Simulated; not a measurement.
The cell whose phonons are given is a generated cell of Sn: the first start was made by placing the elements on the sites of a structure type, and the end was not matched to a known phase here, so it may be hypothetical. Known forms of Sn include space group No. 141, 227.

Phonons of a relaxed structure of Sn by density-functional perturbation theory (low response-accuracy setting, no LO–TO term) at Γ and zone-boundary points with q components 0 or ½ of the primitive reciprocal vectors. Method: PBEsol (plane waves to 420 eV, PAW, scalar-relativistic). Γ-centred k-mesh 12×12×6, Fermi–Dirac smearing 0.05 eV. The values are rounded to 5 cm⁻¹; in metals and narrow-gap cells they move by 10 % and more with mesh and smearing.

```yaml
crystal:
  lattice:
    - [4.61034, 0.00000, 0.00000]
    - [-2.30517, 3.99267, 0.00000]
    - [0.00000, 0.00000, 7.58094]
  atoms:
    - { symbol: Sn, position: [0.33333, 0.66667, 0.06268] }
    - { symbol: Sn, position: [0.66667, 0.33333, 0.56268] }
    - { symbol: Sn, position: [0.66667, 0.33333, 0.93732] }
    - { symbol: Sn, position: [0.33333, 0.66667, 0.43732] }
```

Space group P6₃/mmc (No. 194), AFLOW prototype A_hP4_194_f (as in C).

| q | wavenumbers (cm⁻¹; i marks imaginary) |
|---|---|
| Γ | 0 (×3), 25 (×2), 130, 155, 180 (×2), 185, 190 (×2) |
| M (½, 0, 0) | 30, 35, 50 (×2), 105, 130, 145, 160, 175, 180, 185 (×2) |
| A (0, 0, ½) | 30 (×4), 80 (×2), 175 (×2), 185 (×4) |
| L (½, 0, ½) | 35 (×4), 130 (×2), 155 (×2), 180 (×4) |

### Question
What do these wavenumbers say about the structure?

### Answer
No instability shows at these points (nothing beyond 15i cm⁻¹, the threshold used here). Other wavevectors were not sampled, so this does not prove stability.

No spin polarisation in the result.
